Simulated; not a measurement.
Values for one crystal, relaxed and computed with DFT-HSE06 with PAW potentials; other levels are named.

```yaml
volume_per_atom: 13.25 Å³
band_gap: 5.14 eV (indirect)
Bulk modulus (Birch–Murnaghan fit): 103 GPa
Pressure derivative B′: 4.8
valence_band_maximum: at W
Gap with spin–orbit coupling: 5.14 eV (at the special points and the edges found without it)
conduction_band_minimum: at Γ
```

### Question
Which of these materials gives this?
A. SiO2, rutile
B. CdF2, fluorite
C. HfO2, fluorite
D. BAs, wurtzite

### Answer
B, CdF2, fluorite

Space group Fm-3m (fluorite). The HSE06 relaxation kept the symmetry of its start. The hybrid was solved on a coarse mesh, the path and, where they were found, the r²SCAN edge points; its band edges are the extreme levels among these. Spin–orbit coupling is left out wherever it is not named.

Potentials: the later of the program's two PAW sets.
